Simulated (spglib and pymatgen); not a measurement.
**ZnS: one structure**

Space group P3m1 (No. 156); a = b = 3.807 Å, c = 49.845 Å, α = β = 90.00°, γ = 120.00°

| atom | site | symmetry | x | y | z |
|---|---|---|---|---|---|
| Zn | 1b | 3m. | 0.3333 | 0.6667 | 0.5627 |
| Zn | 1c | 3m. | 0.6667 | 0.3333 | 0.1250 |
| Zn | 1a | 3m. | 0.0000 | 0.0000 | 0.3750 |
| Zn | 1b | 3m. | 0.3333 | 0.6667 | 0.0625 |
| Zn | 1c | 3m. | 0.6667 | 0.3333 | 0.5001 |
| Zn | 1b | 3m. | 0.3333 | 0.6667 | 0.3125 |
| Zn | 1c | 3m. | 0.6667 | 0.3333 | 0.2500 |
| Zn | 1a | 3m. | 0.0000 | 0.0000 | 0.8125 |
| Zn | 1c | 3m. | 0.6667 | 0.3333 | 0.7500 |
| Zn | 1a | 3m. | 0.0000 | 0.0000 | 0.1875 |
| Zn | 1b | 3m. | 0.3333 | 0.6667 | 0.4375 |
| Zn | 1b | 3m. | 0.3333 | 0.6667 | 0.9375 |
| Zn | 1a | 3m. | 0.0000 | 0.0000 | 0.6250 |
| Zn | 1c | 3m. | 0.6667 | 0.3333 | 0.8750 |
| Zn | 1b | 3m. | 0.3333 | 0.6667 | 0.6875 |
| Zn | 1a | 3m. | 0.0000 | 0.0000 | 0.0000 |
| S | 1a | 3m. | 0.0000 | 0.0000 | 0.2344 |
| S | 1b | 3m. | 0.3333 | 0.6667 | 0.3593 |
| S | 1c | 3m. | 0.6667 | 0.3333 | 0.2968 |
| S | 1c | 3m. | 0.6667 | 0.3333 | 0.5470 |
| S | 1b | 3m. | 0.3333 | 0.6667 | 0.1093 |
| S | 1c | 3m. | 0.6667 | 0.3333 | 0.7968 |
| S | 1b | 3m. | 0.3333 | 0.6667 | 0.9843 |
| S | 1c | 3m. | 0.6667 | 0.3333 | 0.9218 |
| S | 1a | 3m. | 0.0000 | 0.0000 | 0.8594 |
| S | 1b | 3m. | 0.3333 | 0.6667 | 0.6094 |
| S | 1a | 3m. | 0.0000 | 0.0000 | 0.4219 |
| S | 1b | 3m. | 0.3333 | 0.6667 | 0.7343 |
| S | 1a | 3m. | 0.0000 | 0.0000 | 0.6719 |
| S | 1a | 3m. | 0.0000 | 0.0000 | 0.0469 |
| S | 1c | 3m. | 0.6667 | 0.3333 | 0.1718 |
| S | 1b | 3m. | 0.3333 | 0.6667 | 0.4844 |

Task: Compute the powder pattern for Cu Kα radiation (λ = 1.54184 Å).

Result: Simulated powder pattern, Cu Kα, λ = 1.54184 Å (kinematic, ideal powder, no thermal factors, no anomalous dispersion; the 30 strongest lines at most, above 1 %, up to 2θ = 90°):

```json
[
 {"2θ (°)": "27.10", "d (Å)": "3.290", "I/Imax (%)": "5.2", "hkl": "(0 1 -1 1)+(1 0 -1 1)"},
 {"2θ (°)": "27.28", "d (Å)": "3.269", "I/Imax (%)": "17", "hkl": "(0 1 -1 2)+(1 0 -1 2)"},
 {"2θ (°)": "27.58", "d (Å)": "3.234", "I/Imax (%)": "46", "hkl": "(1 0 -1 3)+(0 1 -1 3)"},
 {"2θ (°)": "27.99", "d (Å)": "3.188", "I/Imax (%)": "8.0", "hkl": "(1 0 -1 4)+(0 1 -1 4)"},
 {"2θ (°)": "28.51", "d (Å)": "3.130", "I/Imax (%)": "87", "hkl": "(0 1 -1 5)+(1 0 -1 5)"},
 {"2θ (°)": "28.65", "d (Å)": "3.115", "I/Imax (%)": "83", "hkl": "(0 0 0 16)"},
 {"2θ (°)": "29.14", "d (Å)": "3.065", "I/Imax (%)": "21", "hkl": "(1 0 -1 6)+(0 1 -1 6)"},
 {"2θ (°)": "30.68", "d (Å)": "2.914", "I/Imax (%)": "69", "hkl": "(0 1 -1 8)+(1 0 -1 8)"},
 {"2θ (°)": "32.56", "d (Å)": "2.750", "I/Imax (%)": "4.5", "hkl": "(1 0 -1 10)+(0 1 -1 10)"},
 {"2θ (°)": "33.61", "d (Å)": "2.666", "I/Imax (%)": "13", "hkl": "(0 1 -1 11)+(1 0 -1 11)"},
 {"2θ (°)": "35.92", "d (Å)": "2.500", "I/Imax (%)": "6.2", "hkl": "(1 0 -1 13)+(0 1 -1 13)"},
 {"2θ (°)": "44.11", "d (Å)": "2.053", "I/Imax (%)": "13", "hkl": "(1 0 -1 19)+(0 1 -1 19)"},
 {"2θ (°)": "47.18", "d (Å)": "1.926", "I/Imax (%)": "33", "hkl": "(0 1 -1 21)+(1 0 -1 21)"},
 {"2θ (°)": "47.78", "d (Å)": "1.904", "I/Imax (%)": "100", "hkl": "(1 1 -2 0)"},
 {"2θ (°)": "48.77", "d (Å)": "1.867", "I/Imax (%)": "9.7", "hkl": "(1 0 -1 22)+(0 1 -1 22)"},
 {"2θ (°)": "52.04", "d (Å)": "1.757", "I/Imax (%)": "49", "hkl": "(0 1 -1 24)+(1 0 -1 24)"},
 {"2θ (°)": "56.06", "d (Å)": "1.641", "I/Imax (%)": "5.7", "hkl": "(0 2 -2 3)+(2 0 -2 3)"},
 {"2θ (°)": "56.58", "d (Å)": "1.627", "I/Imax (%)": "12", "hkl": "(2 0 -2 5)+(0 2 -2 5)"},
 {"2θ (°)": "56.67", "d (Å)": "1.624", "I/Imax (%)": "67", "hkl": "(1 1 -2 16)"},
 {"2θ (°)": "57.19", "d (Å)": "1.611", "I/Imax (%)": "9.8", "hkl": "(0 1 -1 27)+(1 0 -1 27)"},
 {"2θ (°)": "57.86", "d (Å)": "1.594", "I/Imax (%)": "11", "hkl": "(2 0 -2 8)+(0 2 -2 8)"},
 {"2θ (°)": "69.41", "d (Å)": "1.354", "I/Imax (%)": "9.8", "hkl": "(2 0 -2 21)+(0 2 -2 21)"},
 {"2θ (°)": "73.31", "d (Å)": "1.291", "I/Imax (%)": "17", "hkl": "(2 0 -2 24)+(0 2 -2 24)"},
 {"2θ (°)": "77.13", "d (Å)": "1.237", "I/Imax (%)": "8.8", "hkl": "(1 2 -3 5)+(2 1 -3 5)"},
 {"2θ (°)": "78.23", "d (Å)": "1.222", "I/Imax (%)": "8.4", "hkl": "(1 2 -3 8)+(2 1 -3 8)"},
 {"2θ (°)": "79.51", "d (Å)": "1.206", "I/Imax (%)": "5.8", "hkl": "(1 1 -2 32)"},
 {"2θ (°)": "82.81", "d (Å)": "1.166", "I/Imax (%)": "12", "hkl": "(0 1 -1 40)+(1 0 -1 40)"},
 {"2θ (°)": "88.64", "d (Å)": "1.103", "I/Imax (%)": "10", "hkl": "(1 2 -3 21)+(2 1 -3 21)"},
 {"2θ (°)": "89.08", "d (Å)": "1.099", "I/Imax (%)": "16", "hkl": "(3 0 -3 0)"},
 {"2θ (°)": "89.65", "d (Å)": "1.094", "I/Imax (%)": "5.0", "hkl": "(0 1 -1 43)+(1 0 -1 43)"}
]
```

Coordinates from mp-556775 of the Materials Project (computed, not measured). Worked out with spglib and pymatgen to 0.01 Å.
